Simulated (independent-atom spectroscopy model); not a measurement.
Computed as the mass-weighted sum of elemental attenuation coefficients from the Elam tables. Densities come from database cells, mostly DFT-relaxed, and some compounds are hypothetical. Photon energy 356 keV.

Question: Which material comes closest to a target of 7.2 for narrow-beam half-value layer (mm)?
A. Tb₃FeB₇ (8.015 g/cm³)
B. EuInPt₄ (15.532 g/cm³)
C. Ba₂CuSeO₂ (6.006 g/cm³)
D. Ti₂CoSe₄ (6.046 g/cm³)
E. CeCo₅H₃ (8.171 g/cm³)
F. Sr₄As₂O (4.445 g/cm³)

Answer: E. The values are EuInPt₄ 1.91; Tb₃FeB₇ 5.18; CeCo₅H₃ 7.17; Ba₂CuSeO₂ 8.95; Ti₂CoSe₄ 11.5; Sr₄As₂O 14.8.
